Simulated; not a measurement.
In DFT-PBE with PAW potentials, SnMo$_{3}$N in the anti-perovskite structure (Pm-3m) relaxes to a = 4.180 Å. Sn has 12 nearest neighbours from 2.96 Å (cuboctahedral); N has 6 nearest neighbours from 2.09 Å (octahedral). Against the elements it lies at -0.075 eV/atom, with no fitted shifts.

Electronic character: metallic (no gap). The magnetic state found is non-magnetic (starting moments vanished).

An equation-of-state fit gives a bulk modulus of 236 GPa.

The start of the workflow was typed in or built on a structure type; neither database checked (COD, Materials Project) lists it. Whether it is the stable phase at ambient conditions was not checked. Symmetry was held in the PBE relaxation; whether a distortion lowers the energy is not shown. The workflow began spin-polarised and lost its moments. The volume moved by 16 % from the start of the relaxation. The references are the lowest solids computed at this level, not always the standard phases (solids in place of the gases). Spin–orbit coupling is left out wherever it is not named.

Potentials: the earlier of the program's two PAW sets.
